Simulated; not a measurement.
## PaSn3 in the TiAl3-type structure: a workflow

Computed with an electronic-structure code (plane waves, PAW, 420 eV cutoff): PBE, scalar-relativistic, collinear spin, 10×10×10 k-mesh, Gaussian smearing of 0.05 eV. The datasets are the program's generated set soft_2.

The cell came from substitution into a structure type; no database entry of this phase was matched, which doesn't show that none exists.

The first cell:

```
CELL_PARAMETERS angstrom
-2.32998 2.32998 5.18990
2.32998 -2.32998 5.18990
2.32998 2.32998 -5.18990
ATOMIC_POSITIONS crystal
Pa 0.00000 0.00000 0.00000
Sn 0.50000 0.50000 0.00000
Sn 0.75000 0.25000 0.50000
Sn 0.25000 0.75000 0.50000
```

Starting moments (μB, in the order of the atoms): 2.0, 0.0, 0.0, 0.0.

The first steps of the search for zero pressure:

```csv
run,level,k-mesh,kind,V (Å³/atom),P (GPa),gap on the mesh (eV)
1,PBE,6×6×6,fixed cell,28.18,-6.0,metal
```

In a fixed cell the atoms aren't relaxed, so its pressure can be far from that of the relaxed cell at the same volume.

(1) At which volume does PBE reach zero pressure?

Answer:

(1) 25.66 Å³/atom, about 8.9 % under the start.

The steps that followed:

```csv
run,level,k-mesh,kind,V (Å³/atom),P (GPa),E − E(final) (meV/atom),gap on the mesh (eV)
2,PBE,6×6×6,"shape and atoms relaxed, volume fixed",28.18,-5.6,–,metal
3,PBE,6×6×6,"shape and atoms relaxed, volume fixed",27.12,-3.7,–,metal
4,PBE,6×6×6,"shape and atoms relaxed, volume fixed",25.77,-0.3,–,metal
5,PBE,10×10×10,"shape and atoms relaxed, volume fixed",25.77,-0.4,0.1,metal
6,PBE,10×10×10,"shape and atoms relaxed, volume fixed",25.66,-0.1,0.0,metal
```

Cell and atoms are those of this level's equilibrium.

The final structure (symmetry read at 0.01 Å). The structure is tetragonal, space group I4/mmm (No. 139). The conventional cell has a = 4.466 Å, b = 4.466 Å, c = 10.293 Å, α = 90.00°, β = 90.00°, γ = 90.00°. Around Pa (site symmetry 4/mmm) lie 12 Sn at 3.16 to 3.41 Å. Sn (site symmetry 4/mmm) is surrounded by 4 Pa at 3.16 Å and 8 Sn at 3.41 Å. Around Sn (site symmetry -4m2) lie 8 Sn at 3.16 to 3.41 Å and 4 Pa at 3.41 Å. (Neighbours are counted to 15 % beyond the shortest distance.)

- None of 1 magnetic starts ended more than 0.5 meV/atom under the solution without spin polarisation.
- At the final geometry the gap, band path included, is zero (metallic) and no site carries a moment.
- The equation of state gives B0 = 75 GPa and B0′ = 5.1.
- Against the elements' standard states, run alike and uncorrected, the formation energy is -0.25 eV/atom.
- The runs in the table took roughly 15 core-minutes.

**What lies behind the numbers.**

The calculation's cell holds 55 valence electrons, an odd number. Without magnetic order each band takes two, so one stays part-filled and the crystal must be a metal. (Only strong correlation, outside this picture, could make a Mott insulator of it.)

Spin–orbit coupling, which matters for such heavy elements, is left out. The starting moments died out; a magnetic state reached from other starts isn't excluded.
